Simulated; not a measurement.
Input:

Input:
```yaml
crystal:
  lattice:
    - [3.2805460009, 0.0, 0.0]
    - [-1.6402730005, 2.812907104, 0.0]
    - [0.0, 0.0, 36.0]
  periodic: [true, true, false]
  atoms:
    - { symbol: O, position: [0.3333333333, 0.6666666667, 0.435738412] }
    - { symbol: Zr, position: [0.6666666667, 0.3333333333, 0.4624512909] }
    - { symbol: N, position: [0.0, 0.0, 0.5] }
    - { symbol: Zr, position: [0.3333333333, 0.6666666667, 0.5375487091] }
    - { symbol: O, position: [0.6666666667, 0.3333333333, 0.564261588] }
kpoints:
  mp_grid: { grid: [24, 24, 1] }
hamiltonian:
  xc: r2scan
  dispersion: d4
  pseudopotentials: { kind: paw }
scf:
  occupations: { method: gaussian, width: 0.05 }
relax:
  f_tol: 0.005
  max_steps: 150
output:
  eigenvalues: true
  stress: true
  write_potential: true
  volumetric_format: []
```

Output (shortened):

```
WARN output.stress: scf.convergence.dr2_threshold = 2.5e-8 eV (the default of a walk held to its f_tol) is looser than the 5e-10 eV advised for a printed …
Relaxation: its limit of steps is 150 (relax.max_steps)
Pseudopotentials: kind: paw
Pseudopotential: O, paw, valence charge 6
Pseudopotential: Zr, paw, valence charge 12
Pseudopotential: N, paw, valence charge 5
Functional definition: r2SCAN
Crystal: 5 atoms, lattice volume = 332.203 Å³
Basis set: ecut = 500 eV, 8321 PW (Γ), exchange–correlation on 96×96×1080 points (64 copies of the dense FFT grid, shifted against one another)
Bands: 26, of which v1, the nominal top of the filled ones, is band 21 counted from 1 (20 counted from 0)
Symmetry: 4 space group operations
Space group: C2/m (ITA 12), of the structure as read, at distance tolerance 6.9e-5 Å
k-points: 157 of 576
PAW frozen core: O, regenerated for the run's functional
PAW frozen core: Zr, regenerated for the run's functional
PAW frozen core: N, regenerated for the run's functional
Initial wavefunctions: pseudopotential atomic-orbital guess
Eigensolver: davidson
Functional: x = r2scan, c = r2scan; τ floored in thin density (d = 2e-4 eV/Å³)
all-band conjugate gradients solve this SCF's bands
SCF 1 converged in 7 iterations: F = -9920.865492 eV  dr2 = 8.58e-8
relax step   1: F+E_penalty+E_count = -9920.86549160 eV  Δ(F+E_penalty+E_count) = +0.000e0 eV  max|allowed force component| = 1.339e-1 eV/Å  Δτ_max = 0.0000 Å  (7 SCF iters, dr2 threshold 6.25e-7 eV, accepted)
density extrapolation: transplant  |δρ|_rms = 2.853e-2 e/Å³  SAD shift = 1.475e-2 e/Å³
Crystal: 5 atoms, lattice volume = 332.203 Å³
Initial density: handed on by an earlier stage of this run
Initial wavefunctions: those handed on with the density
SCF 2 converged in 5 iterations: F = -9920.865789 eV  dr2 = 1.94e-7
relax step   2: F+E_penalty+E_count = -9920.86578859 eV  Δ(F+E_penalty+E_count) = -2.970e-4 eV  max|allowed force component| = 9.680e-2 eV/Å  Δτ_max = 0.0224 Å  (5 SCF iters, dr2 threshold 1.12e-6 eV, accepted)
density extrapolation: transplant  |δρ|_rms = 2.863e-2 e/Å³  SAD shift = 7.200e-3 e/Å³
Crystal: 5 atoms, lattice volume = 332.203 Å³
SCF 3 converged in 4 iterations: F = -9920.867061 eV  dr2 = 3.15e-7
relax step   3: F+E_penalty+E_count = -9920.86706092 eV  Δ(F+E_penalty+E_count) = -1.272e-3 eV  max|allowed force component| = 2.840e-2 eV/Å  Δτ_max = 0.0100 Å  (4 SCF iters, dr2 threshold 5.86e-7 eV, accepted)
density extrapolation: transplant  |δρ|_rms = 2.859e-2 e/Å³  SAD shift = 5.769e-4 e/Å³
Crystal: 5 atoms, lattice volume = 332.203 Å³
SCF 4 converged in 4 iterations: F = -9920.867110 eV  dr2 = 6.37e-9
relax step   4: F+E_penalty+E_count = -9920.86710988 eV  Δ(F+E_penalty+E_count) = -4.896e-5 eV  max|allowed force component| = 2.637e-2 eV/Å  Δτ_max = 0.0008 Å  (4 SCF iters, accepted)
density extrapolation: transplant  |δρ|_rms = 2.859e-2 e/Å³  SAD shift = 3.904e-3 e/Å³
Crystal: 5 atoms, lattice volume = 332.203 Å³
SCF 5 converged in 5 iterations: F = -9920.867329 eV  dr2 = 1.26e-8
relax step   5: F+E_penalty+E_count = -9920.86732928 eV  Δ(F+E_penalty+E_count) = -2.194e-4 eV  max|allowed force component| = 3.212e-3 eV/Å  Δτ_max = 0.0069 Å  (5 SCF iters, accepted)
Crystal: 5 atoms, lattice volume = 332.203 Å³
SCF 6 converged in 2 iterations: F = -9920.867329 eV  dr2 = 2.69e-9
WARN: The output density's exchange-correlation potential varies sharply where the density is thin …
SCF converged after 2 iterations
Stability not checked: this state was not tested for a lower state beside it, because too few of the mixer's solves of this state at the end of the SCF gave a …
Free energy (F): -9920.867329 eV
Harris-Foulkes:  -9920.867329 eV  (|F-HF|=3.84e-9)
Internal energy: -9920.864916 eV  (E = F + TS)
E sigma→0 (E₀):  -9920.866123 eV
Entropy (-TS):   -0.002413 eV (-0.483 meV/atom)
Fermi energy:    -4.532480 eV
--- Per-component energies (eV) ---
  E_band       = -961.052004
  E_kinetic    = 1153.686134
  E_local      = -118324.473224  (includes V_loc(G=0)·N_el)
  E_nonlocal   = 292.266749
  E_hartree    = 58424.504557
  E_xc         = -521.767586
  E_vxc        = -723.736421  (∫ρ·V_xc dr)
  E_paw        = -6388.191751  (= ΣΔE_a)
  E_vpaw       = -251.614338  (= ΣTr[D̂ρ^β])
  E_aug_tail   = 0.002129  (compensation charges beyond the density's cutoff)
  E_vtau       = 43.808368  (kinetic-family band-sum trace: ∫τ·v_τ [+ j·A + Jᵃ·Aᵃ] dr)
  E_ewald      = 55443.814430
  E_disp       = -0.283426  (pairwise vdW)
  E_core_change = -0.422930  (= ΣΔE_core)
  E_smearing   = -0.002413  (= −TS)
  E_closure    =  0.000000  (closes the sum)
  Σ components = -9920.867329   (vs F -9920.867329, Δ=0.00e0)
--- Forces (eV/Å), atoms counted from 1 ---
  atom   1  O      0.00000000    -0.00209000     0.00145443
  atom   2  Zr     0.00000000     0.00266730    -0.00326849
  atom   3  N      0.00000000     0.00000000     0.00000000
  atom   4  Zr     0.00000000    -0.00266730     0.00326849
  atom   5  O      0.00000000     0.00209000    -0.00145443
  max |Σ_I F_I| component: 0.00e0 eV/Å
--- 2D stress c σ (N/m, compression-positive) ---
       -2.525929       0.000000       0.000000
        0.000000      -0.804175       0.000000
        0.000000       0.000000       0.000000
  P = ½ c Tr σ = -1.6651 N/m
  The stress holds the Pulay correction. Without it, at fixed plane waves: P = -1.7397 N/m
  The stress includes an estimate of the error left by incomplete SCF convergence (largest component -0.0001 N/m …
--- Band table (eV; the first three rows and the last of 157) ---
  k-point 0: bands = ["-56.5266", "-56.4664", "-34.3217", "-33.8231", "-33.5518", "-33.5383", "-33.5118", "-33.5017", "-25.2426", "-25.0633", "-20.8116", "-11.8416", "-11.4094", "-11.3487", "-10.6719", "-10.6158", "-10.3730", "-8.4684", "-8.0359", "-8.0068", …
  k-point 1: bands = ["-56.5247", "-56.4650", "-34.3154", "-33.8271", "-33.5563", "-33.5511", "-33.5218", "-33.5140", "-25.2261", "-25.0551", "-20.8193", "-11.8314", "-11.3897", "-11.3380", "-10.6592", "-10.6417", "-10.3438", "-8.4276", "-8.1070", "-8.0770", …
  k-point 2: bands = ["-56.5191", "-56.4608", "-34.2966", "-33.8427", "-33.5910", "-33.5735", "-33.5692", "-33.5205", "-25.1799", "-25.0316", "-20.8399", "-11.8049", "-11.3327", "-11.3047", "-10.7007", "-10.6230", "-10.2604", "-8.4004", "-8.3086", "-8.1886", …
  k-point 156: bands = ["-56.4110", "-56.3913", "-34.4082", "-34.4066", "-33.9746", "-33.8716", "-33.8479", "-33.6669", "-24.7235", "-24.7143", "-20.7657", "-11.4218", "-10.8803", "-10.7158", "-10.6805", "-10.3317", "-9.6933", "-9.4499", "-8.9911", "-8.9489", …
  band table: 26 of 26 bands, residual norms ≤ 1.0e-3 eV
--- Relaxed structure (5 steps of the walk, 5 accepted, 0 SCFs on fresh bases) ---
  F+E_penalty+E_count = -9920.86732928 eV   max|allowed force component| = 3.212e-3 eV/Å
  cell:  # Å, volume = 332.2034 Å³
    - [3.2805460009, 2.9156137783599496e-11, 0.0]
    - [-1.640273000475, 2.812907103985422, 0.0]
    - [0.0, 0.0, 36.0]
  atoms:
    - { symbol: O, position: [0.33234375322172915, 0.6646875064434584, 0.4360591395683873] }
    - { symbol: Zr, position: [0.6677181816940645, 0.33543636338812877, 0.4625242860686702] }
    - { symbol: N, position: [0.0, 0.0, 0.5] }
    - { symbol: Zr, position: [0.3322818183059355, 0.6645636366118711, 0.5374757139313299] }
    - { symbol: O, position: [0.6676562467782708, 0.33531249355654147, 0.5639408604316127] }
```

Cost: about 17 core-minutes (a rough figure) on shared cores.

This run is a variant of the relaxed cell: strain +1 % along x, +0 % along y, atoms relaxed.

The layer was typed in or built on a layer type; whether it exists free-standing was not checked. The strained cell keeps its size and symmetry. The run is not spin-polarised: with an odd number of valence electrons (41) in the cell, a magnetic state could lie lower, and none was tried.

Potentials: the later of the program's two PAW sets.

The program is a plane-wave DFT code.
